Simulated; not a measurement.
Zr:
```yaml
crystal:
  lattice:
    - [5.04266, 0.00000, 0.00000]
    - [-2.52133, 4.36707, 0.00000]
    - [0.00000, 0.00000, 3.14895]
  atoms:
    - { symbol: Zr, position: [0.00000, 0.00000, 0.00000] }
    - { symbol: Zr, position: [0.33333, 0.66667, 0.50000] }
    - { symbol: Zr, position: [0.66667, 0.33333, 0.50000] }
```

This is the PBE-relaxed structure.

Problem. All from DFT-PBE with PAW potentials, unless another level is named. Estimate the density of states at the Fermi level.

Solution. 0.90 states/eV per atom (mean over ±0.08 eV).

Problem. Give the gap with spin–orbit coupling.

Solution. none (metallic).

Space group P6/mmm. This is a known high-pressure phase of the composition, computed here at zero pressure and temperature. The cell was relaxed with PBE under the symmetry of its start; whether a distortion lowers the energy is not shown. No spin polarisation was allowed. Scalar-relativistic: spin–orbit coupling is off unless named, which matters more the heavier the elements.

Potentials: the earlier of the program's two PAW sets.
